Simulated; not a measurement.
Si in space group Cmcm (No. 63; Si on 8f, Si on 8f, Si on 8f) under volume change, PBEsol (plane waves, PAW), shape and atoms relaxed at each volume.

```json
[
 {"V (Å³/atom)": "19.620", "E − E(relaxed) (meV/atom)": "51.7", "P (GPa)": "9.24", "gap on the k-mesh (eV)": "0.21"},
 {"V (Å³/atom)": "20.267", "E − E(relaxed) (meV/atom)": "21.8", "P (GPa)": "5.69", "gap on the k-mesh (eV)": "0.27"},
 {"V (Å³/atom)": "20.914", "E − E(relaxed) (meV/atom)": "5.2", "P (GPa)": "2.63", "gap on the k-mesh (eV)": "0.34"},
 {"V (Å³/atom)": "21.561", "E − E(relaxed) (meV/atom)": "0.0", "P (GPa)": "0.00", "gap on the k-mesh (eV)": "0.40"},
 {"V (Å³/atom)": "22.207", "E − E(relaxed) (meV/atom)": "4.7", "P (GPa)": "-2.25", "gap on the k-mesh (eV)": "0.45"},
 {"V (Å³/atom)": "22.854", "E − E(relaxed) (meV/atom)": "17.7", "P (GPa)": "-4.16", "gap on the k-mesh (eV)": "0.50"},
 {"V (Å³/atom)": "23.501", "E − E(relaxed) (meV/atom)": "37.9", "P (GPa)": "-5.79", "gap on the k-mesh (eV)": "0.55"}
]
```

**Question.** What does a third-order Birch–Murnaghan fit give for V₀, B₀ and B′?

**Answer.** V₀ = 21.56 Å³/atom, B₀ = 80.5 GPa, B′ = 4.2.

**Question.** How does the gap respond to pressure near equilibrium?

**Answer.** dE_g/d ln V ≈ 1.9 eV, so dE_g/dP = −(dE_g/d ln V)/B₀ ≈ -23 meV/GPa (for the gap sampled on this mesh).

The workflow started from a Materials Project entry (that database holds measured and hypothetical structures alike); the Crystallography Open Database copy checked does not list it. It is not the phase usual at ambient conditions (space group No. 227). Symmetry was held in the PBEsol relaxation; whether a distortion lowers the energy is not shown.

Potentials: the earlier of the program's two PAW sets. The files were generated under PBE; for other functionals the program regenerates the frozen cores, and for LDA and PBEsol the local potential too.
